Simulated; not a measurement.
Ra₂PCl (space group R-3m, from a cell of Ba2PCl)

Method: PBEsol, scalar-relativistic; no spin polarisation; PAW, 600 eV, Γ-centred 6×6×6 mesh, 0.05 eV Gaussian smearing. The datasets are the program's generated set soft_2.

```xyz
4
Lattice="2.3648 1.3653 7.6922 -2.3648 1.3653 7.6922 0.0000 -2.7306 7.6922" Properties=species:S:1:pos:R:3 pbc="T T T"
Ra    0.0000    0.0000    5.5797
Ra    0.0000    0.0000   17.4969
P     0.0000    0.0000   11.5383
Cl    0.0000    0.0000    0.0000
```

The cell came from substitution into a structure type; whether the compound takes it is for experiment to say.

The cell above was scaled in volume, and shape and atoms were relaxed at each volume within its symmetry. Energies are counted from the cell above.

Cell and atoms are those of this level's equilibrium.

```csv
V (Å³/atom),ΔE (meV/atom),P (GPa),gap on the mesh (eV)
35.76,5.8,1.30,0.98
36.51,1.4,0.62,1.05
37.25,0.0,0.01,1.11
38.00,1.2,-0.53,1.16
38.74,4.7,-1.00,1.22
```

**Question.** What do the points give for the equilibrium volume, the bulk modulus and its pressure derivative (third-order Birch–Murnaghan)?

**Answer.** V0 = 37.27 Å³/atom, B0 = 28 GPa, B0′ = 4.8.

B0·V0 = 28.1 GPa × 37.27 Å³ = 6.53 eV/atom sets the scale: near the minimum ΔE ≈ ½ B0 V0 x², with x = V/V0 − 1, and a pressure of 0.28 GPa squeezes the volume by about 1 %. At the ends of the curve: x = −4.0 % predicts 5.3 meV/atom and the run gives 5.8; x = +4.0 % predicts 5.1 meV/atom and the run gives 4.7. Compression costs more and expansion less than the parabola says, since the crystal stiffens as it shrinks; B0′ measures that.

Semilocal functionals underestimate band gaps, commonly by a third or more. These numbers lack spin–orbit coupling.

Wall-clock times with 4 atoms in the input, where recorded: PBEsol fixed-volume relaxation (3 runs), 16 to 18 s each; PBEsol single point, 24 s. They ran on 4 threads of Arm Neoverse V2. Launch command: `dft run input.yaml --threads 4 --pin off --max-ram 4096MiB --backend cpu --events-out ev --progress --plain --runs-dir out`. Each time covers all that its run computed. The hosts were shared, so the times are rough. The program was a development build.
